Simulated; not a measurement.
C$_{2}$H:
```
CELL_PARAMETERS angstrom
      2.51757     0.00000     0.00000
     -1.25879     2.18028     0.00000
      0.00000     0.00000    36.00000
ATOMIC_POSITIONS crystal
  C  0.66667 0.33333 0.46493
  C  0.00000 0.00000 0.47844
  C  0.00000 0.00000 0.52156
  C  0.33333 0.66667 0.53507
  H  0.66667 0.33333 0.43432
  H  0.33333 0.66667 0.56568
```
Free-standing layer in the xy plane with vacuum along z and no interaction between images.

Relaxed with r²SCAN+D4.

Task: All from r²SCAN+D4 (plane waves, PAW), unless another level is named. Give the electron effective mass, in the valley at Γ.

Result: 1.0 mₑ.

Task: What about the electron affinity (Kohn–Sham)?

Result: 0.68 eV.

Task: Give the HSE06 gap on the r²SCAN+D4 cell.

Result: 3.83 eV.

Task: What about the ionisation potential (Kohn–Sham)?

Result: 4.15 eV.

Space group P-3m1 (diamond (111) sheet of 2 bilayers). The layer was typed in or built on a layer type; whether it exists free-standing was not checked. The cell was relaxed with r²SCAN+D4 under the symmetry of its start; whether a distortion lowers the energy is not shown.

Potentials: the later of the program's two PAW sets.
